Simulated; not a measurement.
Bi2Te3 in space group R-3m (No. 166; Bi on 6c, Te on 6c, Te on 3a) at seven volumes, PBE+D3(BJ) (plane waves, PAW), shape and atoms relaxed at each. One row is withheld.

| V (Å³/atom) | P (GPa) | gap on the k-mesh (eV) |
|---|---|---|
| 30.618 | 4.90 | 0.24 |
| 31.627 | ? | ? |
| 32.637 | 1.29 | 0.24 |
| 33.646 | 0.00 | 0.26 |
| 34.656 | -0.97 | 0.31 |
| 35.665 | -1.59 | 0.40 |
| 36.674 | -1.84 | 0.55 |

Q: Fit the shown pressures and predict the withheld one.

A: P = (3/2)B₀(x^(7/2) − x^(5/2))[1 + (3/4)(B′ − 4)(x − 1)] with x = (V₀/V)^(2/3). Least squares on the six rows gives V₀ = 33.638 Å³/atom, B₀ = 34.3 GPa, B′ = 9.44. At V = 31.627, x = 1.0420 and P = 2.80 GPa. The run itself gave 2.91 GPa.

Q: Do the same for the gap.

A: A parabola in y = ln(V/V₀) gives E_g = 0.26 + (1.7)y + (17)y² eV; at y = -0.0616 that is 0.22 eV. The run gave 0.24 eV.

The PBE+D3(BJ) relaxation kept the symmetry of its start; of distortions, only those at the zone centre were tested. Spin–orbit coupling is left out wherever it is not named.

Potentials: the later of the program's two PAW sets.
